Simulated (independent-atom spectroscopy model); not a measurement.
**Tl₄HgI₆: microprobe k-ratios**

Material: Tl₄HgI₆, density 6.719 g/cm³ (from a DFT-relaxed cell). Simulated microprobe data: single-scattering Monte Carlo (8000 tracks, Dirac elastic cross sections, Joy-Luo stopping), k-ratios against notional pure-element standards, absorption on the way out, no fluorescence or Coster-Kronig feeding. H to Be give no line.

Beam 15 keV at normal incidence, take-off angle 40°.

```tsv
line	mass share (%)	k-ratio	k / mass fraction	escaping fraction	mean depth (nm)
Tl Mα	45.9	0.417	0.91	0.74	270
Hg Mα	11.3	0.102	0.90	0.72	270
I Lα	42.8	0.403	0.94	0.81	240
```

Run: 0.61 s of CPU time on 1 thread of Intel(R) Xeon(R) Processor @ 2.60GHz (shared host), peak memory 0.87 GiB. The time includes the standards where they had not yet been cached.
